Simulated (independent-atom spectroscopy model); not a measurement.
# Rb₇NbAs₄: ion backscattering

Material: Rb₇NbAs₄, density 3.725 g/cm³ (from a DFT-relaxed cell). Simulated ion backscattering from a thin film (Rutherford cross sections with L'Ecuyer screening, mean atomic weights, no energy loss or resonances); ideal resolution, and atoms about as light as the ion give no peak.

Input settings:

```yaml
task: "rbs"
elements: ["Rb", "Nb", "As"]
counts: [7, 1, 4]
density: 3.725   # g/cm^3
ion: "Li"
ion_energy: 2.0   # MeV
scattering_angle: 170   # deg
```

Conditions: 2 MeV ⁷Li ions, scattering angle 170°.

```csv
energy (keV),assignment,relative intensity,kinematic factor,cross section (b/sr)
1378,As,45.3,0.6888,3.14
1443,Rb,100.0,0.7214,3.96
1481,Nb,17.6,0.7406,4.87
```

Question: How do the shares of the listed intensity compare with the atomic fractions?

Answer: Rb: 61.4 % of the intensity, 58.3 % of the atoms; As: 27.8 % of the intensity, 33.3 % of the atoms; Nb: 10.8 % of the intensity, 8.3 % of the atoms. The Rutherford cross section grows roughly as Z².
